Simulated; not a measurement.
GaN (P6_3mc), relaxed with LDA (plane waves, PAW): a = 3.1509 Å, b = 3.1509 Å, c = 10.2830 Å, α = 90.00°, β = 90.00°, γ = 120.00°.

| Property | Result |
|---|---|
| gap (eV) | 2.04 |
| B₀ by P(V) fit (GPa) | 202 |

The same phase is relaxed and computed with HSE06 in the same code. What are the cell and these values now?

a = 3.183 Å, b = 3.183 Å, c = 10.370 Å, α = 90.00°, β = 90.00°, γ = 120.00°.

- gap (eV): 3.10
- B₀ by P(V) fit (GPa): 198

Not the usual ambient phase: GaN, P6_3mc (Ga on 2a, Ga on 2b, N on 2a, N on 2b). All cells were relaxed under the symmetry of their starts (and spin orders); stability against distortions was not tested throughout. Scalar-relativistic: spin–orbit coupling is off unless named, which matters more the heavier the elements.

Potentials: the later of the program's two PAW sets.

The program is a plane-wave DFT code.
